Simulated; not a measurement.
Question: CaHCl in space group P4/nmm (No. 129; Cl on 2c, H on 2a, Ca on 2c) is relaxed with plane-wave PAW PBE. What lattice parameters of the conventional cell result?

Answer: a = 3.744 Å, c = 7.736 Å.

Question: Give the free coordinates with the occupied sites.

Answer: In one choice of origin and axes:

```tsv
atom	site	symmetry	x	y	z
Cl	2c	4mm	0.0000	0.5000	0.3234
H	2a	-4m2	0.0000	0.0000	0.0000
Ca	2c	4mm	0.5000	0.0000	0.1726
```

Question: Is it a metal or does it have a gap at this level?

Answer: A gap of 3.91 eV, direct.

The workflow started from an entry of the Crystallography Open Database (COD). Its standing as an ambient phase is unchecked. Symmetry was held in the PBE relaxation; its stability against distortions is not shown here.

Potentials: the later of the program's two PAW sets.
